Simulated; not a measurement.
AlGa3As4:
```yaml
crystal:
  lattice:
    - [4.00757, 0.00000, 0.00000]
    - [0.00000, 4.00757, 0.00000]
    - [0.00000, 0.00000, 11.31147]
  atoms:
    - { symbol: Ga, position: [0.00000, 0.00000, 0.75040] }
    - { symbol: As, position: [0.50000, 0.00000, 0.87524] }
    - { symbol: Ga, position: [0.50000, 0.50000, 0.00000] }
    - { symbol: As, position: [0.00000, 0.50000, 0.12476] }
    - { symbol: Ga, position: [0.00000, 0.00000, 0.24960] }
    - { symbol: As, position: [0.50000, 0.00000, 0.37487] }
    - { symbol: Al, position: [0.50000, 0.50000, 0.50000] }
    - { symbol: As, position: [0.00000, 0.50000, 0.62513] }
```

Tensor components refer to the Cartesian frame of this cell.

Q: Give the proper piezoelectric stress tensor with relaxed ions from plane-wave PAW PBEsol.

A: In C/m², rows x, y, z, Voigt columns; mesh uncertainty up to 0.01.
```
 0.00   0.00   0.00   0.00  -0.19   0.00
 0.00   0.00   0.00   0.19   0.00   0.00
-0.19   0.19   0.00   0.00   0.00   0.00
```

The elastic tensor of the same run (GPa):

```
 134  25.6  50.6   0.0   0.0   0.0
25.6   134  50.6   0.0   0.0   0.0
50.6  50.6   109   0.0   0.0   0.0
 0.0   0.0   0.0  53.8   0.0   0.0
 0.0   0.0   0.0   0.0  53.8   0.0
 0.0   0.0   0.0   0.0   0.0  29.4
```

Q: Convert to strain constants d = e·S.

A: In pC/N:
```
 0.0   0.0   0.0   0.0  -3.6   0.0
 0.0   0.0   0.0   3.6   0.0   0.0
-1.8   1.8   0.0   0.0   0.0   0.0
```

Space group P-4m2. The start of the workflow was typed in or built on a structure type; neither database checked (COD, Materials Project) lists it. Its standing as an ambient phase is unchecked. The PBEsol relaxation kept the symmetry of its start; its stability against distortions is not shown here. Signs of piezoelectric constants follow the polarity of the cell as given.

Potentials: the earlier of the program's two PAW sets. The files were generated under PBE; for other functionals the program regenerates the frozen cores, and for LDA and PBEsol the local potential too.
